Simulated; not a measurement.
CdS in space group P6_3mc (No. 186; Cd on 2a, Cd on 2b, S on 2a, S on 2b) under volume change, the unnamed program at the PBEsol level (PAW), shape and atoms relaxed at each volume.

```json
[
 {"V (Å³/atom)": "22.477", "E − E(relaxed) (meV/atom)": "45.6", "P (GPa)": "7.18", "gap on the k-mesh (eV)": "1.24"},
 {"V (Å³/atom)": "23.218", "E − E(relaxed) (meV/atom)": "19.1", "P (GPa)": "4.37", "gap on the k-mesh (eV)": "1.18"},
 {"V (Å³/atom)": "23.959", "E − E(relaxed) (meV/atom)": "4.5", "P (GPa)": "2.00", "gap on the k-mesh (eV)": "1.11"},
 {"V (Å³/atom)": "24.700", "E − E(relaxed) (meV/atom)": "0.0", "P (GPa)": "0.00", "gap on the k-mesh (eV)": "1.05"},
 {"V (Å³/atom)": "25.441", "E − E(relaxed) (meV/atom)": "4.0", "P (GPa)": "-1.69", "gap on the k-mesh (eV)": "0.99"},
 {"V (Å³/atom)": "26.182", "E − E(relaxed) (meV/atom)": "15.3", "P (GPa)": "-3.13", "gap on the k-mesh (eV)": "0.93"},
 {"V (Å³/atom)": "26.923", "E − E(relaxed) (meV/atom)": "32.6", "P (GPa)": "-4.33", "gap on the k-mesh (eV)": "0.87"}
]
```

Q: What does a third-order Birch–Murnaghan fit give for V₀, B₀ and B′?

A: V₀ = 24.70 Å³/atom, B₀ = 61.3 GPa, B′ = 4.6.

Q: How does the gap respond to pressure near equilibrium?

A: dE_g/d ln V ≈ -2.1 eV, so dE_g/dP = −(dE_g/d ln V)/B₀ ≈ 34 meV/GPa (for the gap sampled on this mesh).

A made-up cell: these elements were put on the sites of a structure type. Its sites differ from those of the usual phase in this space group: another stacking or structure type. The cell was relaxed with PBEsol under the symmetry of its start; its stability against distortions is not shown here. Scalar-relativistic: spin–orbit coupling is off unless named, which matters more the heavier the elements.

Potentials: the later of the program's two PAW sets.
